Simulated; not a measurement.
**Tl₂Pd: course of a relaxation**

Computed with an electronic-structure code, DFT PBE, scalar-relativistic, plane waves, PAW. Settings: 420 eV cutoff, 9×9×14 k-mesh, Gaussian smearing of 0.10 eV, no spin polarisation.

What was changed in Li2Pd: Li → Tl on all its sites, cell and atoms relaxed.

Spin–orbit coupling is left out, which can shift energies with elements as heavy as these.

Command:

```bash
dft run input.yaml --threads 1 --pin off --max-ram 1331MiB --backend cpu --events-out ev --progress --plain --runs-dir out
```

Input:

```yaml
crystal:
  lattice:
    - [5.2105811859, 0.0, 0.0]
    - [-2.605290593, 4.5124956755, 0.0]
    - [0.0, 0.0, 3.0877996675]
  atoms:
    - { symbol: Tl, position: [0.3333333333, 0.6666666667, 0.5] }
    - { symbol: Tl, position: [0.6666666667, 0.3333333333, 0.5] }
    - { symbol: Pd, position: [0.0, 0.0, 0.0] }
basis:
  ecutwfc: 420
kpoints:
  mp_grid: { grid: [9, 9, 14] }
hamiltonian:
  xc: pbe
scf:
  occupations: { method: gaussian, width: 0.1 }
output:
  forces: true
  stress: true
  eigenvalues: true
relax:
  adjacent_minimum: "off"
  f_tol: 0.01
  max_steps: 60
  cell: { stress_tol: 0.1 }
```

F is the free energy. Steps run on the plane waves of an earlier cell, but the last one, and at times one on the way, on a freshly chosen basis, so a repeated geometry can differ a little in energy.

Steps:

```
step F − F(1) (eV) largest force component (eV/Å) V (Å³/atom) P (GPa)
   1         0.0000                           0.000       24.201    -0.07
   2        -0.0007                           0.000       24.162    -0.02
   3        -0.0011                           0.000       24.160    -0.05
   4        -0.0012                           0.000       24.126     0.03
   5        -0.0011                           0.000       24.126     0.03
```

Relaxed structure:

```xyz
3
Lattice="5.1821 0.0000 0.0000 -2.5910 4.4878 0.0000 0.0000 0.0000 3.1123" Properties=species:S:1:pos:R:3 pbc="T T T"
Tl    0.0000    2.9919    1.5561
Tl    2.5910    1.4959    1.5561
Pd    0.0000    0.0000    0.0000
```

The structure is hexagonal, space group P6/mmm (No. 191). Conventional cell: a = 5.182 Å, b = 5.182 Å, c = 3.112 Å, α = 90.00°, β = 90.00°, γ = 120.00°. Tl (site symmetry -6m2) has 5 Tl at 2.99 to 3.11 Å and 6 Pd at 3.37 Å as nearest neighbours. Pd (site symmetry 6/mmm) has 2 Pd at 3.11 Å and 12 Tl at 3.37 Å as nearest neighbours.

The run converged. The run took of the order of 18 core-seconds.